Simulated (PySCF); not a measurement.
# What different calculations give for C3H2FNS (SMILES Fc1cscn1)

```tsv
quantity	value	level	conditions
dipole moment	2.66 D	M06-2X/def2-TZVP, PySCF	[1]
dipole moment	2.33 D	PBE/def2-TZVP, PySCF	[1]
highest occupied level	-8.41 eV	M06-2X/def2-TZVP, PySCF	[1]
highest occupied level	-6.17 eV	PBE/def2-TZVP, PySCF	[1]
mean static polarisability	54.4 bohr³	M06-2X/def2-TZVP, PySCF	[1]
mean static polarisability	56.0 bohr³	PBE/def2-TZVP, PySCF	[1]
orbital gap	8.09 eV	M06-2X/def2-TZVP, PySCF	[1]
orbital gap	4.10 eV	PBE/def2-TZVP, PySCF	[1]
```

[1] gas phase, geometry r2SCAN-D4/def2-SVP.

Levels differ between rows, so values are not all on one footing.
